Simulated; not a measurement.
K₃AuO (anti-perovskite)

```xyz
5
Lattice="5.2244 0.0000 0.0000 0.0000 5.2244 0.0000 0.0000 0.0000 5.2244" Properties=species:S:1:pos:R:3 pbc="T T T"
K      0.0000     2.6122     2.6122
K      2.6122     0.0000     2.6122
K      2.6122     2.6122     0.0000
Au     0.0000     0.0000     0.0000
O      2.6122     2.6122     2.6122
```

Grid over V/V₀ and (c/a)/(c/a)₀, subscript 0 meaning the relaxed cell; the conventional c axis lies along z; no internal relaxation.

The numbers are results of r2SCAN (plane waves to 500 eV, PAW, scalar-relativistic), not measurements. k mesh 7×7×7 (Γ-centred), Fermi-Dirac smearing 0.05 eV. E stands for the smeared free energy. Compression counts positive. K3AuO is run without spin polarisation and with no Hubbard U. K3AuO was relaxed with its symmetry unable to fall. Spin-orbit coupling is left out, though Au is heavy. The zero of ΔE is the relaxed starting cell.

ΔE (kJ/mol of atoms), with V/V₀ across and (c/a)/(c/a)₀ down:

```
(c/a)/(c/a)₀ \ V/V₀  0.960  0.980  1.000  1.020  1.040
-------------------  -----  -----  -----  -----  -----
0.920                 2.23   1.88   1.71   1.69   1.81
0.960                 0.76   0.49   0.39   0.44   0.63
1.000                 0.32   0.07   0.00   0.08   0.28
1.040                 0.70   0.43   0.34   0.39   0.58
1.080                 1.74   1.41   1.26   1.26   1.40
```

σzz (GPa), with V/V₀ across and (c/a)/(c/a)₀ down:

```csv
(c/a)/(c/a)₀ \ V/V₀,0.960,0.980,1.000,1.020,1.040
0.920,4.19,3.44,2.77,2.16,1.61
0.960,2.38,1.76,1.20,0.70,0.25
1.000,0.97,0.45,-0.01,-0.42,-0.79
1.040,-0.12,-0.55,-0.93,-1.27,-1.57
1.080,-0.97,-1.32,-1.64,-1.92,-2.16
```

What the scan shows:

Shear modulus C′ = (C11 − C12)/2 (fit, atoms clamped): 19.8 GPa
Lowest place on the grid: V/V₀ = 1.000, (c/a)/(c/a)₀ = 1.000 (0.0 meV/atom)
Highest place on the grid: V/V₀ = 0.960, (c/a)/(c/a)₀ = 0.920 (23.1 meV/atom)

The 25 points together took very roughly 4 core-minutes.

(A scan under strain: stresses follow from slopes of the energy per volume, elastic moduli from its curvatures.)
